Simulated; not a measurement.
PaSb, relaxed from a wurtzite start to space group P6_3/mmc (read at 0.02 Å)

The computed numbers are results of PBEsol, scalar-relativistic (collinear spin) in a plane-wave PAW code at 420 eV, Γ-centred 8×8×6 mesh, 0.05 eV Gaussian smearing; PAW files: the program's generated set soft_2.

```
CELL_PARAMETERS angstrom
5.22700 0.00000 0.00000
-2.61350 4.52671 0.00000
0.00000 0.00000 6.05498
ATOMIC_POSITIONS crystal
Pa 0.66667 0.33333 0.06260
Pa 0.33333 0.66667 0.56260
Sb 0.66667 0.33333 0.56260
Sb 0.33333 0.66667 0.06260
```

This is a trial structure: such lanthanide and actinide compounds mostly take the rock-salt structure.

Magnetic state: ferromagnetic, site spin moments Pa 0.99 μB.

Cell and atoms are those of this level's equilibrium.

Path: Γ–M–K–Γ–A–L–H–A | L–M | H–K, with Γ = (0.000, 0.000, 0.000), M = (0.500, 0.000, 0.000), K = (0.333, 0.333, 0.000), A = (0.000, 0.000, 0.500), L = (0.500, 0.000, 0.500), H = (0.333, 0.333, 0.500) in reciprocal vectors of the calculation's cell.

Is it a metal or an insulator, and if it has a gap, where are the band edges on this path?

A metal: bands cross the Fermi level.

Levels between -5 and 3 eV from the Fermi level at the path's named points:
```tsv
point	spin	below E_F (eV)	above E_F (eV)
Γ	up	-2.84 -2.84 -2.67 -2.67 -1.75 -1.33 -0.64 -0.64 -0.44	0.11 0.11 0.14 0.18 0.33 0.33 0.33 0.43 0.58 0.58 0.84 0.84 1.04 2.52 2.52 2.72 2.77 2.83
Γ	down	-2.65 -2.65 -2.48 -2.48 -1.57 -1.07 -0.21 -0.21	0.19 0.61 0.61 0.70 0.71 0.81 0.84 0.84 0.88 1.10 1.10 1.33 1.33 1.47 2.97 2.97
M	up	-3.45 -2.81 -2.07 -1.96 -1.88 -1.73 -0.90 -0.43 -0.36	0.15 0.16 0.17 0.22 0.26 0.31 0.33 0.35 0.46 0.61 0.65 0.77 1.16 1.67 1.75
M	down	-3.22 -2.62 -1.81 -1.79 -1.68 -1.53 -0.50 0.00	0.17 0.62 0.67 0.69 0.76 0.80 0.81 0.84 0.85 0.99 1.13 1.17 1.36 1.63 2.09 2.13
K	up	-3.13 -3.13 -2.21 -1.95 -1.95 -1.36 -1.35 -0.47	0.06 0.06 0.07 0.13 0.13 0.26 0.32 0.32 0.45 0.45 0.53 0.59 0.59 1.25 1.73 2.10 2.10
K	down	-2.93 -2.93 -1.98 -1.73 -1.73 -1.15 -0.96 -0.08	0.55 0.55 0.59 0.64 0.64 0.77 0.87 0.87 0.96 0.96 1.07 1.15 1.15 1.68 2.14 2.51 2.51
A	up	-3.49 -3.49 -3.01 -3.01 -3.01 -3.01 -0.13 -0.13 -0.06 -0.06 -0.06 -0.06	0.38 0.38 0.38 0.38 0.45 0.45 0.45 0.45 2.15 2.15 2.15 2.15 2.62 2.62
A	down	-3.31 -3.31 -2.81 -2.81 -2.81 -2.81	0.44 0.44 0.44 0.44 0.51 0.51 0.76 0.76 0.93 0.93 0.98 0.98 0.98 0.98 2.57 2.57 2.57 2.57
L	up	-4.30 -4.30 -2.61 -2.61 -2.19 -2.19 -0.17 -0.17 -0.04 -0.04	0.08 0.08 0.25 0.25 0.37 0.37 0.43 0.43 0.53 0.53 1.08 1.08 1.66 1.66 2.87 2.87
L	down	-4.09 -4.09 -2.43 -2.43 -1.99 -1.99	0.37 0.37 0.45 0.45 0.60 0.60 0.68 0.68 0.90 0.90 1.00 1.00 1.04 1.04 1.58 1.58 2.09 2.09
H	up	-4.35 -4.35 -2.54 -2.54 -2.25 -2.25 -0.18 -0.18 -0.05 -0.05	0.10 0.10 0.13 0.13 0.39 0.39 0.46 0.46 0.52 0.52 0.71 0.71 2.44 2.44 2.92 2.92
H	down	-4.14 -4.14 -2.38 -2.38 -2.02 -2.02	0.27 0.27 0.43 0.43 0.61 0.61 0.64 0.64 0.91 0.91 1.01 1.01 1.09 1.09 1.21 1.21 2.86 2.86
```

These numbers lack spin–orbit coupling. The run wasn't fully tested for a lower electronic state. Site moments are of spin, integrated over atomic spheres. No antiparallel order was tried.

Time and hardware: the run behind this (4 atoms in its input, 3 SCF iterations) took 42 s of wall time on 4 threads (processor not recorded). The program was a development build.
